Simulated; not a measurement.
A: AlAs (zinc blende), a = 5.6765 Å, b = 5.6765 Å, c = 5.6765 Å, α = 90.00°, β = 90.00°, γ = 90.00°
B: CdTe (zinc blende), a = 6.5581 Å, b = 6.5581 Å, c = 6.5581 Å, α = 90.00°, β = 90.00°, γ = 90.00°
C: SiC (zinc blende), a = b = c = 4.3566 Å, α = β = γ = 90.00°
D: GaSb (zinc blende), a = 6.1335 Å, b = 6.1335 Å, c = 6.1335 Å, α = 90.00°, β = 90.00°, γ = 90.00°

Scan: energy over volume and axial ratio (atoms clamped). One method and one kind of scan serve all of them; meshes and ranges differ. All were relaxed with their symmetry unable to fall. Spin-orbit coupling is left out. The PAW data are the program's earlier set.

Rank these by shear modulus C′ = (C11 − C12)/2 (fitted) (highest first), as r2SCAN (plane waves to 500 eV, PAW, scalar-relativistic) gives it.

C (140 GPa), A (31 GPa), D (25 GPa), B (8 GPa)

(A scan under strain: stresses follow from slopes of the energy per volume, elastic moduli from its curvatures.)
